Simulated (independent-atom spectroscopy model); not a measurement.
# Ion backscattering of Tb₂ZnSb₄

Material: Tb₂ZnSb₄, density 7.827 g/cm³ (from a DFT-relaxed cell). Simulated ion backscattering from a thin film (Rutherford cross sections with L'Ecuyer screening, mean atomic weights, no energy loss or resonances); ideal resolution, and atoms about as light as the ion give no peak.

Input settings:

```yaml
task: "rbs"
elements: ["Tb", "Zn", "Sb"]
counts: [2, 1, 4]
density: 7.827   # g/cm^3
ion: "H"
ion_energy: 0.1   # MeV
scattering_angle: 160   # deg
```

Conditions: 0.1 MeV ¹H ions, scattering angle 160°.

```csv
energy (keV),assignment,relative intensity,kinematic factor,cross section (b/sr)
94.2,Zn,9.1,0.9420,118
96.8,Sb,100.0,0.9684,325
97.6,Tb,78.0,0.9757,507
```

**Question.** How do the shares of the listed intensity compare with the atomic fractions?

**Answer.** Sb: 53.4 % of the intensity, 57.1 % of the atoms; Tb: 41.7 % of the intensity, 28.6 % of the atoms; Zn: 4.9 % of the intensity, 14.3 % of the atoms. The Rutherford cross section grows roughly as Z².
